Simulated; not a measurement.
Phonons of PtS (space group P4_2/mmc) at Γ, X = (0.5, 0.0, 0.0), M = (0.5, 0.5, 0.0), Z = (0.0, 0.0, 0.5).

PtS (space group P4_2/mmc)

```yaml
crystal:
  lattice:
    - [3.44587, 0.00000, 0.00000]
    - [0.00000, 3.44587, 0.00000]
    - [0.00000, 0.00000, 6.04660]
  atoms:
    - { symbol: Pt, position: [0.50000, 0.00000, 0.50000] }
    - { symbol: Pt, position: [0.00000, 0.50000, 0.00000] }
    - { symbol: S, position: [0.00000, 0.00000, 0.75000] }
    - { symbol: S, position: [0.00000, 0.00000, 0.25000] }
```

The numbers are results of LDA (plane waves to 420 eV, PAW, scalar-relativistic), not measurements. Harmonic phonons by density-functional perturbation theory on a 8×8×4 k mesh, in cm⁻¹; i marks imaginary ones, q is in fractions of the reciprocal vectors of the cell shown, and the three acoustic modes at Γ are left out. The non-analytic (LO-TO) term is not included, so polar modes at Γ have their transverse values. This mesh is coarse for a metal or narrow-gap crystal: a denser one can move the values by 10 % and more. PtS is run without spin polarisation. PtS was relaxed with its symmetry unable to fall. Spin-orbit coupling is left out, though Pt is heavy.

```csv
q,wavenumbers (cm⁻¹)
Γ,"110 (×2), 170, 329 (×2), 414, 417 (×2), 489"
"X = (0.5, 0.0, 0.0)","40, 80, 96, 119, 126, 191, 345, 366, 371, 398, 436, 459"
"M = (0.5, 0.5, 0.0)","14i, 117, 147 (×2), 178, 196, 375, 389 (×2), 395 (×2), 443"
"Z = (0.0, 0.0, 0.5)","35 (×2), 94 (×2), 133 (×2), 367 (×2), 371 (×2), 450 (×2)"
```

Highest mode: 489 cm⁻¹ at Γ.
